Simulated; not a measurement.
Unnamed-code input:

Unnamed-code input:
```yaml
crystal:
  lattice:
    - [-1.6684857578, 1.6684857578, 2.2111905674]
    - [1.6684857578, -1.6684857578, 2.2111905674]
    - [1.6684857578, 1.6684857578, -2.2111905674]
  atoms:
    - { symbol: In, position: [0.0, 0.0, 0.0] }
kpoints:
  mp_grid: { grid: [17, 17, 17] }
basis: { xc_grid: 2 }
hamiltonian:
  xc: lda
  pseudopotentials: { kind: paw }
scf:
  occupations: { method: gaussian, width: 0.1 }
relax:
  f_tol: 0.01
  max_steps: 60
  cell: { stress_tol: 0.008 }
output: { eigenvalues: true }
```

Output (shortened):

```
Relaxation: its limit of steps is 60 (relax.max_steps)
Pseudopotentials: kind: paw
Pseudopotential: In, paw, valence charge 13
Functional definition: SPW92
Crystal: 1 atoms, lattice volume = 24.622 Å³
Basis set: ecut = 420 eV, 499 PW (Γ), exchange–correlation on 48×48×48 points (8 copies of the dense FFT grid, shifted against one another)
Bands: 11, of which v1, the nominal top of the filled ones, is band 7 counted from 1 (6 counted from 0)
Symmetry: 16 space group operations
Space group: I4/mmm (ITA 139), of the structure as read, at distance tolerance 2.9e-5 Å
k-points: 405 of 4913
PAW frozen core: In, regenerated for the run's functional, and the local potential with it
Initial wavefunctions: pseudopotential atomic-orbital guess
Eigensolver: davidson
Functional: x = slater, c = lda
SCF iter   1: F=—  HF=-5457.168922 eV  |F-HF|=—  |Δ(HF+E_count)|=         —  Δρ=7.65e-3  dr2=8.00e-3  ethr=1.77e-3  ⟨swp⟩=5.0  Hψ=26297  notcnv=0
all-band conjugate gradients solve this SCF's bands
preconditioner: auto → none
SCF iter   2: F=—  HF=-5457.165421 eV  |F-HF|=—  |Δ(HF+E_count)|=   3.50e-3  Δρ=3.24e-3  dr2=1.39e-3  ethr=6.15e-5  ⟨swp⟩=1.9  Hψ=9403  notcnv=0
SCF iter   3: F=—  HF=-5457.164922 eV  |F-HF|=—  |Δ(HF+E_count)|=   4.99e-4  Δρ=2.51e-4  dr2=9.71e-6  ethr=1.07e-5  ⟨swp⟩=2.0  Hψ=6336  notcnv=0  defer=3
SCF iter   4: F=—  HF=-5457.164921 eV  |F-HF|=—  |Δ(HF+E_count)|=   9.37e-7  Δρ=1.31e-4  dr2=3.07e-6  ethr=7.47e-8  ⟨swp⟩=2.0  Hψ=6893  notcnv=0  defer=3
iter 5 did not close the SCF: its close was put off for the readings that it lacked (scf_convergence_deferred on its scf_iter line)
SCF iter   5: F=-5457.164920 eV  HF=-5457.164920 eV  |F-HF|=7.74e-8  |Δ(HF+E_count)|=   1.50e-6  Δρ=1.88e-5  dr2=7.10e-8  ethr=2.36e-8  ⟨swp⟩=2.1  Hψ=6531  notcnv=0  defer=3
SCF iter   6: F=-5457.164920 eV  HF=-5457.164920 eV  |F-HF|=3.06e-10  |Δ(HF+E_count)|=   3.73e-8  Δρ=1.12e-6  dr2=2.97e-10  ethr=5.46e-10  ⟨swp⟩=5.0  Hψ=22288  notcnv=0
SCF 1 converged in 6 iterations: F = -5457.164920 eV  dr2 = 2.97e-10
relax step   1: F+E_penalty+E_count = -5457.16491967 eV  Δ(F+E_penalty+E_count) = +0.000e0 eV  max|allowed force component| = 0.000e0 eV/Å  Δτ_max = 0.0000 Å  P = -0.030 GPa  Ω = 24.622 Å³  (6 SCF iters, dr2 threshold 1.00e-7 eV, accepted)
density extrapolation: transplant  |δρ|_rms = 1.203e-2 e/Å³  SAD shift = 1.750e-3 e/Å³
Crystal: 1 atoms, lattice volume = 24.608 Å³
Initial density: handed on by an earlier stage of this run
Initial wavefunctions: those handed on with the density
iter 1 solved again at ethr=1.79e-8 eV; its pass at ethr=3.10e-3 eV (dr2=2.33e-6 eV) is discarded
SCF iter   1: F=—  HF=-5457.164952 eV  |F-HF|=—  |Δ(HF+E_count)|=         —  Δρ=3.47e-5  dr2=2.26e-7  ethr=1.79e-8  ⟨swp⟩=3.4  Hψ=38141  notcnv=0
preconditioner: auto → none
SCF iter   2: F=—  HF=-5457.164952 eV  |F-HF|=—  |Δ(HF+E_count)|=   1.90e-8  Δρ=1.69e-5  dr2=4.29e-8  ethr=1.74e-9  ⟨swp⟩=2.0  Hψ=6711  notcnv=0
SCF iter   3: F=-5457.164952 eV  HF=-5457.164952 eV  |F-HF|=1.43e-9  |Δ(HF+E_count)|=   3.51e-9  Δρ=3.80e-6  dr2=2.73e-9  ethr=1.58e-10  ⟨swp⟩=5.0  Hψ=17974  notcnv=0
SCF 2 converged in 3 iterations: F = -5457.164952 eV  dr2 = 2.73e-9
relax step   2: F+E_penalty+E_count = -5457.16495177 eV  Δ(F+E_penalty+E_count) = -3.210e-5 eV  max|allowed force component| = 0.000e0 eV/Å  Δτ_max = 0.0000 Å  P = +0.001 GPa  Ω = 24.608 Å³  energy of the carried Pulay correction = +2.052e-6 eV  (3 SCF iters, dr2 threshold 2.05e-8 eV, accepted)
density extrapolation: transplant  |δρ|_rms = 1.204e-2 e/Å³  SAD shift = 1.079e-3 e/Å³
Crystal: 1 atoms, lattice volume = 24.613 Å³
iter 1 solved again at ethr=7.18e-9 eV; its pass at ethr=3.10e-3 eV (dr2=9.34e-7 eV) is discarded
SCF iter   1: F=—  HF=-5457.164955 eV  |F-HF|=—  |Δ(HF+E_count)|=         —  Δρ=2.37e-5  dr2=8.89e-8  ethr=7.18e-9  ⟨swp⟩=3.4  Hψ=38055  notcnv=0
preconditioner: auto → none
SCF iter   2: F=—  HF=-5457.164955 eV  |F-HF|=—  |Δ(HF+E_count)|=   2.49e-9  Δρ=1.20e-5  dr2=2.05e-8  ethr=6.84e-10  ⟨swp⟩=1.0  Hψ=4458  notcnv=0
SCF iter   3: F=-5457.164955 eV  HF=-5457.164955 eV  |F-HF|=1.00e-9  |Δ(HF+E_count)|=   2.89e-9  Δρ=2.33e-6  dr2=1.03e-9  ethr=4.10e-11  ⟨swp⟩=5.0  Hψ=18861  notcnv=0
SCF 3 converged in 3 iterations: F = -5457.164955 eV  dr2 = 1.03e-9
relax step   3: F+E_penalty+E_count = -5457.16495535 eV  Δ(F+E_penalty+E_count) = -3.581e-6 eV  max|allowed force component| = 0.000e0 eV/Å  Δτ_max = 0.0000 Å  P = -0.010 GPa  Ω = 24.613 Å³  energy of the carried Pulay correction = +1.032e-6 eV  (3 SCF iters, dr2 threshold 5.32e-9 eV, accepted)
density extrapolation: transplant  |δρ|_rms = 1.204e-2 e/Å³  SAD shift = 1.689e-4 e/Å³
Crystal: 1 atoms, lattice volume = 24.609 Å³
iter 1 solved again at ethr=4.52e-11 eV; its pass at ethr=3.10e-3 eV (dr2=5.87e-9 eV) is discarded
SCF iter   1: F=—  HF=-5457.164956 eV  |F-HF|=—  |Δ(HF+E_count)|=         —  Δρ=4.39e-6  dr2=4.88e-9  ethr=4.52e-11  ⟨swp⟩=3.4  Hψ=38123  notcnv=0
preconditioner: auto → none
SCF iter   2: F=—  HF=-5457.164956 eV  |F-HF|=—  |Δ(HF+E_count)|=   1.57e-9  Δρ=2.36e-6  dr2=6.48e-10  ethr=3.76e-11  ⟨swp⟩=2.2  Hψ=7126  notcnv=0
SCF iter   3: F=-5457.164956 eV  HF=-5457.164956 eV  |F-HF|=1.27e-11  |Δ(HF+E_count)|=  1.18e-10  Δρ=4.98e-7  dr2=4.81e-11  ethr=2.53e-12  ⟨swp⟩=4.0  Hψ=11944  notcnv=0
SCF 4 converged in 3 iterations: F = -5457.164956 eV  dr2 = 4.81e-11
relax step   4: F+E_penalty+E_count = -5457.16495623 eV  Δ(F+E_penalty+E_count) = -8.852e-7 eV  max|allowed force component| = 0.000e0 eV/Å  Δτ_max = 0.0000 Å  P =  0.000 GPa  Ω = 24.609 Å³  energy of the carried Pulay correction = +1.764e-6 eV  (3 SCF iters, dr2 threshold 3.29e-10 eV, accepted)
Crystal: 1 atoms, lattice volume = 24.609 Å³
Initial wavefunctions: pseudopotential atomic-orbital guess (no wavefunctions were taken with the density)
iter 1 solved again at ethr=1.04e-7 eV; its pass at ethr=3.10e-3 eV (dr2=1.35e-5 eV) is discarded
SCF iter   1: F=—  HF=-5457.164956 eV  |F-HF|=—  |Δ(HF+E_count)|=         —  Δρ=2.69e-6  dr2=3.81e-10  ethr=1.04e-7  ⟨swp⟩=2.6  Hψ=37269  notcnv=0
preconditioner: auto → none
SCF iter   2: F=—  HF=-5457.164955 eV  |F-HF|=—  |Δ(HF+E_count)|=   8.68e-7  Δρ=1.72e-6  dr2=1.89e-10  ethr=2.93e-12  ⟨swp⟩=3.0  Hψ=9280  notcnv=0
SCF iter   3: F=—  HF=-5457.164955 eV  |F-HF|=—  |Δ(HF+E_count)|=  5.55e-11  Δρ=7.88e-7  dr2=2.71e-11  ethr=1.45e-12  ⟨swp⟩=2.2  Hψ=6648  notcnv=0
SCF iter   4: F=—  HF=-5457.164955 eV  |F-HF|=—  |Δ(HF+E_count)|=  1.00e-11  Δρ=2.07e-7  dr2=5.57e-12  ethr=2.08e-13 (applied; sched 1.00e-12)  ⟨swp⟩=2.0  Hψ=6478  notcnv=0
SCF iter   5: F=—  HF=-5457.164955 eV  |F-HF|=—  |Δ(HF+E_count)|=  9.09e-13  Δρ=6.88e-8  dr2=5.62e-13  ethr=4.29e-14 (applied; sched 1.00e-12)  ⟨swp⟩=2.6  Hψ=7385  notcnv=0
SCF iter   6: F=-5457.164955 eV  HF=-5457.164955 eV  |F-HF|=9.09e-13  |Δ(HF+E_count)|=  2.73e-12  Δρ=1.32e-8  dr2=2.00e-14  ethr=1.00e-12  ⟨swp⟩=4.2  Hψ=13922  notcnv=0
SCF 5 converged in 6 iterations: F = -5457.164955 eV  dr2 = 2.00e-14
relax step   5: F+E_penalty+E_count = -5457.16495478 eV  Δ(F+E_penalty+E_count) = +1.450e-6 eV  max|allowed force component| = 0.000e0 eV/Å  Δτ_max = 0.0000 Å  P =  0.000 GPa  Ω = 24.609 Å³  stress off target by 1.39e-4 GPa  SCF on the basis re-selected at this cell (its energy is not comparable with the rows above)  (6 SCF iters)
basis re-selected at this cell: Δ(F+E_penalty+E_count) = +1.450e-6 eV, ΔP = +0.000 GPa vs the last step
SCF converged after 6 iterations
Stability not checked (too_few_readings)
Free energy (F): -5457.164955 eV
Harris-Foulkes:  -5457.164955 eV  (|F-HF|=9.09e-13)
Internal energy: -5457.163347 eV  (E = F + TS)
E sigma→0 (E₀):  -5457.164151 eV
Entropy (-TS):   -0.001608 eV (-1.608 meV/atom)
Fermi energy:    10.784984 eV
--- Per-component energies (eV) ---
  E_band       = -16.738632
  E_kinetic    = 242.797604
  E_local      = -1040.476012  (includes V_loc(G=0)·N_el)
  E_nonlocal   = 369.201575
  E_hartree    = 406.497496
  E_xc         = -214.523359
  E_vxc        = -102.181460  (∫ρ·V_xc dr)
  E_paw        = -4012.753305  (= ΣΔE_a)
  E_vpaw       = -299.075363  (= ΣTr[D̂ρ^β])
  E_aug_tail   = 0.000026  (compensation charges beyond the density's cutoff)
  E_ewald      = -1208.191909
  E_core_change = 0.284536  (= ΣΔE_core)
  E_smearing   = -0.001608  (= −TS)
  E_closure    =  0.000000  (closes the sum)
  Σ components = -5457.164955   (vs F -5457.164955, Δ=0.00e0)
  [band-id]    e_kinetic+e_local+e_nonlocal+2·e_hartree+e_vxc+e_vpaw+e_augmentation_tail = -16.738637   (vs E_band -16.738632, Δ=-4.75e-6)
--- Forces (eV/Å), atoms counted from 1 ---
  atom   1  In     0.00000000     0.00000000     0.00000000
  max |Σ_I F_I| component: 0.0 eV/Å
--- Stress (GPa, compression-positive) ---
       -0.000139       0.000000       0.000000
        0.000000      -0.000139       0.000000
        0.000000       0.000000      -0.000101
  P = ⅓ Tr σ = -0.0001 GPa (-0.001 kbar)
  The stress holds the Pulay correction. Without it, at fixed plane waves, as pw.x and ABINIT print it: P = -0.0250 GPa
  The stress includes an estimate of the error left by incomplete SCF convergence (largest component 0.0000 GPa).
--- Band table (eV; the first three rows and the last of 405) ---
  k-point 0: bands = ["-3.8659", "-3.8659", "-3.7731", "-3.6781", "-3.5859", "0.7612", "21.6931", "21.8590", "21.8590", "22.5712", "25.3591"]
  k-point 1: bands = ["-3.8742", "-3.8504", "-3.7627", "-3.6821", "-3.5856", "0.8628", "21.0806", "21.2402", "21.5197", "22.1964", "25.9068"]
  k-point 2: bands = ["-3.8977", "-3.8056", "-3.7323", "-3.6994", "-3.5802", "1.1695", "19.8964", "20.0642", "20.6808", "21.4923", "23.7594"]
  k-point 404: bands = ["-4.0698", "-3.9940", "-3.4644", "-3.4001", "-3.3939", "8.9019", "9.4785", "13.7628", "14.3802", "18.0501", "18.7598"]
  band table: 11 of 11 bands, residual norms ≤ 1.0e-3 eV
--- Relaxed structure (4 steps of the walk, 4 accepted, 1 SCFs on fresh bases) ---
  F+E_penalty+E_count = -5457.16495478 eV   max|allowed force component| = 0.000e0 eV/Å   (the final SCF, on the basis selected at the relaxed cell)
to start a new deck from the relaxed geometry:
  cell:  # Å, volume = 24.6086 Å³
    - [-1.6661533087495723, 1.6661533087495723, 2.21613881959261]
    - [1.6661533087495723, -1.6661533087495723, 2.21613881959261]
    - [1.6661533087495723, 1.6661533087495723, -2.21613881959261]
  atoms:
    - { symbol: In, position: [0.0, 0.0, 0.0] }
```

Cost: around 40 core-seconds (rough) on shared cores.

Its axis ratio c/a = 1.33 lies below the ratio at which this lattice becomes fcc, while that of indium's usual cell lies above it. This may be another minimum, an error of the functional, or an effect of the k-mesh and smearing, which were not varied here. The cell was relaxed with LDA under the symmetry of its start; whether a distortion lowers the energy is not shown. Scalar-relativistic: spin–orbit coupling is off unless named, which matters more the heavier the elements.

Potentials: the later of the program's two PAW sets.

The unnamed code is a plane-wave DFT program.
